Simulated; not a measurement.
Input deck for the program, then the block of the output on the nuclei.

The cell is a computed structure from the Materials Project (it need not be an observed phase), taken as it stands.

```yaml
crystal:
  lattice:
    - [3.6206484406, 2.0903823518, 6.0268280002]
    - [-3.6206484406, 2.0903823518, 6.0268280002]
    - [0.0, -4.1807647037, 6.0268280002]
  atoms:
    - { symbol: Mg, position: [0.12617267, 0.12617267, 0.12617267] }
    - { symbol: Mg, position: [0.87382733, 0.87382733, 0.87382733] }
    - { symbol: Al, position: [0.0, 0.5, 0.5] }
    - { symbol: Al, position: [0.5, 0.0, 0.5] }
    - { symbol: Al, position: [0.5, 0.5, 0.0] }
    - { symbol: Mo, position: [0.5, 0.5, 0.5], spin: 2.0 }
    - { symbol: S, position: [0.71397, 0.258233, 0.258233] }
    - { symbol: S, position: [0.741767, 0.28603, 0.741767] }
    - { symbol: S, position: [0.738023, 0.738023, 0.738023] }
    - { symbol: S, position: [0.741767, 0.741767, 0.28603] }
    - { symbol: S, position: [0.261977, 0.261977, 0.261977] }
    - { symbol: S, position: [0.258233, 0.258233, 0.71397] }
    - { symbol: S, position: [0.28603, 0.741767, 0.741767] }
    - { symbol: S, position: [0.258233, 0.71397, 0.258233] }
magnetization:
  spin_polarized: true
kpoints:
  mp_grid: { grid: [5, 5, 5] }
scf:
  occupations: { method: fermi_dirac, width: 0.02 }
hamiltonian:
  xc: r2scan
  pseudopotentials: { kind: paw }
output:
  forces: true
  stress: true
  populations: true
  efg:
    quadrupole_moments_barn: { Mg: 0.1994, Al: 0.1466, Mo: -0.022, S: -0.0694 }
    contact_densities: true
```

```sh
dft run input.yaml --threads 1 --pin off --max-ram 3072MiB --backend cpu --events-out ev --progress --plain --runs-dir out
```

Of the output, the block on the nuclei alone is shown; the set-up, the SCF iterations, energies, forces and stress are cut. One atom of each set with nearly equal values is shown.

```
--- PAW observables at the nuclei: V_zz in 10²¹ V/m², potentials from the cell's mean, atoms counted from 1 ---
  atom   1  Mg V_zz =    -0.202062   η = 0.0000   by run symmetry: allowed   C_q = -0.9742 MHz
            electrostatic potential = -1101.993725 V   contact ρ = 7783.238857 e/Å³   contact ρ_s (e/Å³): all electrons +0.189149, valence +0.186079
  atom   3  Al V_zz =    -0.310161   η = 0.7013   by run symmetry: allowed   C_q = -1.0995 MHz
            electrostatic potential = -1225.725372 V   contact ρ = 10062.917133 e/Å³   contact ρ_s (e/Å³): all electrons +0.851852, valence +0.825711
  atom   6  Mo V_zz =    -2.295081   η = 0.0000   by run symmetry: allowed   C_q = +1.2209 MHz
            electrostatic potential = -6346.828857 V   contact ρ = 594817.982511 e/Å³   contact ρ_s (e/Å³): all electrons -5.431965, valence -1.391551
  atom   7  S  V_zz =    -1.140023   η = 0.4105   by run symmetry: allowed   C_q = +1.9131 MHz
            electrostatic potential = -1632.678680 V   contact ρ = 19734.953073 e/Å³   contact ρ_s (e/Å³): all electrons -0.092873, valence -0.080797
  atom   9  S  V_zz =    -0.704502   η = 0.0000   by run symmetry: allowed   C_q = +1.1822 MHz
            electrostatic potential = -1632.752741 V   contact ρ = 19735.119863 e/Å³   contact ρ_s (e/Å³): all electrons +0.243072, valence +0.234937
```

The run took 3.5 min of wall time (3.5 min of CPU time) and 1.6 GiB at its peak, on 1 thread of Arm Neoverse V1 (aarch64; 8 cores open to the job, memory cap 3.0 GiB, no GPU), a shared host with a load of 0.8 a core.

The program didn't check the stability of this electronic state in full, so a lower one may lie near. Without spin–orbit coupling (the program notes it for Mo) the gradients can shift by some per cent, and by up to a factor of two, as the program warns. With these PAW files V_zz is typically within 2 to 3 % of all-electron values, but misses above 10 % occur on Al. All moments are parallel here, as the start or the cell imposes; many such compounds order antiparallel, where fields and spin densities carried over to other atoms largely cancel. The magnetic order is the one that the run reached from its start moments, not necessarily the measured one.
